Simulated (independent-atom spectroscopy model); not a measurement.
Angle-resolved photoemission from 0.42 nm Rh on SiC

Simulated: angle-resolved photoelectron peak ratio of a uniform film on a substrate, with effective attenuation lengths from TPP-2M inelastic mean free paths (nominal band gaps) corrected for elastic scattering by the single-scattering albedo, Dirac-Hartree-Slater cross sections, magic-angle geometry in the dipole approximation. Angles are from the surface normal. Film Rh (11.89 g/cm³) on SiC (3.21 g/cm³), photon energy 1486.7 eV, peaks Rh 3d5/2 (film) and C 1s (substrate).

Attenuation lengths: 1.23 nm for the film peak in the film, 1.25 nm for the substrate peak in the film and 2.32 nm in the substrate.

The ratio is R = R∞·[1 − exp(−d/(L_f cos θ))]/exp(−d/(L_s cos θ)), with L_f and L_s the first two lengths and R∞ = 6.356 the ratio of the bulk signals, which holds the third.

| emission angle (°) | film/substrate ratio |
| --- | --- |
| 0 | 2.57 |
| 10 | 2.61 |
| 20 | 2.76 |
| 30 | 3.04 |
| 40 | 3.53 |
| 45 | 3.90 |
| 50 | 4.41 |
| 55 | 5.11 |
